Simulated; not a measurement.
LiOsO3 (space group R3c)

```
CELL_PARAMETERS angstrom
      2.48289     1.43350     4.38033
     -2.48289     1.43350     4.38033
      0.00000    -2.86700     4.38033
ATOMIC_POSITIONS crystal
  Li 0.71280 0.71280 0.71280
  Li 0.21280 0.21280 0.21280
  Os 0.50045 0.50045 0.50045
  Os 0.00045 0.00045 0.00045
  O  0.38502 0.11722 0.75668
  O  0.75668 0.38502 0.11722
  O  0.11722 0.75668 0.38502
  O  0.25668 0.61722 0.88502
  O  0.88502 0.25668 0.61722
  O  0.61722 0.88502 0.25668
```

The slice is a (1 -1 0 2) plane (indices of the conventional cell) through the point (0.385, 0.117, 0.757) (fractional), spanned by u = [1 0 -1] and v = [010] in vectors of this cell: u (4.97 Å) and v (5.24 Å, at 90° to u). It covers one period; positions are fractions (u, v).

All values below come from LDA (plane waves to 420 eV, PAW, scalar-relativistic). k mesh 11×11×11. Inside the PAW spheres the values are not all-electron values, and peaks at nuclei hang on which shells count as valence. LiOsO3 is run without spin polarisation and with no Hubbard U. LiOsO3 was relaxed with its symmetry unable to fall. Spin-orbit coupling is left out, though Os is heavy. This structure of LiOsO3 comes from the Materials Project and wasn't matched to a measured cell, so whether it has been observed is unchecked.

Three fields on this plane, each scaled to ten steps between its own extremes (0 low, 9 high; the total valence density on a logarithmic scale, the potential cut 8 eV below its top; x marks points blanked near nuclei; v = 0 in the bottom row):

Map A
```
|xxxxx531001123456777767xxxx|
|xxxx64210001345689999878xxx|
|xxxx5310001234689xxxx987xxx|
|xx65421000123579xxxxxx9777x|
|5543210001234579xxxxxx97655|
|3322100011234579xxxxxx97544|
|2210001122334578xxxxxx97543|
|21000012334445679xxxx986543|
|321001233444445678998877654|
|5321112344554445667778xxxx6|
|643222344554443445567xxxxxx|
|x6433334444443223456xxxxxxx|
|x7544444444432212346xxxxxxx|
|x7655555544321111246xxxxxxx|
|x7777776654321000246xxxxxxx|
|x7789998764321000135xxxxxxx|
|878xxxxx8754210001246xxxxxx|
|78xxxxxxx8643210001346xxxx7|
|68xxxxxxx865321000123455556|
|68xxxxxxx865332110011233445|
|689xxxxx9865433221000112334|
|678xxxxx8754444322100012345|
|677899987654444432110012456|
|xx877776544445544321112457x|
|xxxx76544334455443222245xxx|
|xxxx75433233445444333357xxx|
|xxxxx542212334444444446xxxx|
|xxxxx532111233455555556xxxx|
```

Map B
```
|xxxxx730000011122344324xxxx|
|xxxx97300000112245665325xxx|
|xxxx9510000012245xxxx423xxx|
|xx98620000011235xxxxxx3236x|
|6765200000011235xxxxxx52234|
|2221000001111235xxxxxx63212|
|0000000022222224xxxxxx53211|
|00000002344322246xxxx432221|
|210000135554322356643224554|
|6310012466654222333224xxxx8|
|852101245665421122225xxxxxx|
|x7411123455432111125xxxxxxx|
|x8422222333321000137xxxxxxx|
|x8422222222110000158xxxxxxx|
|x6323433221100000159xxxxxxx|
|x3246664322100000158xxxxxxx|
|423xxxxx5321100000379xxxxxx|
|22xxxxxxx4321000001479xxxx5|
|24xxxxxxx432110000013676542|
|24xxxxxxx422111100000122211|
|236xxxxx6322222210000000011|
|223xxxxx5322234431000000122|
|532235654222355542100001355|
|xx532233222345665310002478x|
|xxxx32222123456653210147xxx|
|xxxx73211112445432211258xxx|
|xxxxx521001123332222236xxxx|
|xxxxx730000112222222235xxxx|
```

Map C
```
|xxxxx899999986300000000xxxx|
|xxxx78999998740000000000xxx|
|xxxx7999998752000xxxx000xxx|
|xx67888999874000xxxxxx0001x|
|6778888888864000xxxxxx00025|
|7888777888864000xxxxxx00036|
|8887777788874000xxxxxx00047|
|88877777787752000xxxx000257|
|888777777777640000000000357|
|7888777777777640000000xxxx6|
|678777777777876421000xxxxxx|
|x6766666777888876543xxxxxxx|
|x4544334567899988775xxxxxxx|
|x2200000256899999986xxxxxxx|
|x0000000014789999997xxxxxxx|
|x0000000002579999998xxxxxxx|
|000xxxxx0004689999987xxxxxx|
|00xxxxxxx0026889988887xxxx0|
|00xxxxxxx001578888888877640|
|00xxxxxxx001578887777888751|
|000xxxxx0002578877777888762|
|000xxxxx0004677877777888864|
|100000000025777777777888864|
|xx000000025677777777788875x|
|xxxx00013578877777777887xxx|
|xxxx23556788887766666765xxx|
|xxxxx678899988765433455xxxx|
|xxxxx789999987641000012xxxx|
```

Task: Assign the maps to these fields: electron localisation function (ELF); valence electron density; electrostatic potential energy of an electron, from the cell's mean.

Result: A is the valence electron density; B is the electron localisation function (ELF); C is the electrostatic potential energy of an electron, from the cell's mean.
